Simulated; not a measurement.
One stationary structure of Ti. Space group P6₃/mmc (No. 194), hcp (Mg type). These are PBE (plane waves to 420 eV, PAW, scalar-relativistic) values and carry that method's errors.

```xyz
2
Lattice="2.9388 0.0000 0.0000 -1.4694 2.5451 0.0000 0.0000 0.0000 4.6500" Properties=species:S:1:pos:R:3 pbc="T T T"
Ti     1.4694     0.8484     3.4875
Ti     0.0000     1.6967     1.1625
```

```json
{
  "volume_per_atom": "17.39 Å³",
  "density": "4.57 g/cm³",
  "band_gap": "zero (metallic)",
  "Density of states at the Fermi level": "about 0.97 states/eV/atom (0.05 eV Fermi–Dirac broadening, 18×18×10 k-mesh)",
  "shortest_distances": "Ti–Ti 2.88 Å",
  "k-mesh": "18×18×10"
}
```

No spin polarisation in the result.

The run could not lose the symmetry of its start; a randomly shaken copy of 4 atoms returns to this structure.
